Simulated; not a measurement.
MgSe (wurtzite, P6_3mc) at seven volumes, r²SCAN (plane waves, PAW), shape and atoms free to relax at each strained volume. They moved only at the smallest volume; the other cells kept the c/a ratio and fractional positions of the zero-pressure cell. One row is withheld.

```tsv
V (Å³/atom)	P (GPa)	gap on the k-mesh (eV)
23.943	5.64	3.79
24.732	3.47	3.65
25.521	1.61	3.50
26.311	0.00	3.35
27.100	?	?
27.889	-2.57	3.09
28.679	-3.59	2.96
```

Problem. Fit the shown pressures and predict the withheld one.

Solution. Third-order Birch–Murnaghan: P = (3/2)B₀(x^(7/2) − x^(5/2))[1 + (3/4)(B′ − 4)(x − 1)] with x = (V₀/V)^(2/3). Least squares on the six rows gives V₀ = 26.312 Å³/atom, B₀ = 49.52 GPa, B′ = 3.99. At V = 27.100, x = 0.9805 and P = -1.38 GPa. The run itself gave -1.38 GPa.

Problem. Do the same for the gap.

Solution. A parabola in y = ln(V/V₀) gives E_g = 3.36 + (-4.6)y + (0)y² eV; at y = 0.0295 that is 3.22 eV. The run gave 3.22 eV.

The first step of the workflow began from a Materials Project structure, measured or hypothetical; the Crystallography Open Database copy checked does not list it. COD files the formula under space group No. 225. Its standing as an ambient phase is unchecked. The cell was relaxed with r²SCAN under the symmetry of its start; whether a distortion lowers the energy is not shown. Scalar-relativistic: spin–orbit coupling is off unless named, which matters more the heavier the elements.

Potentials: the earlier of the program's two PAW sets. The files were generated under PBE; for other functionals the program regenerates the frozen cores, and for LDA and PBEsol the local potential too.
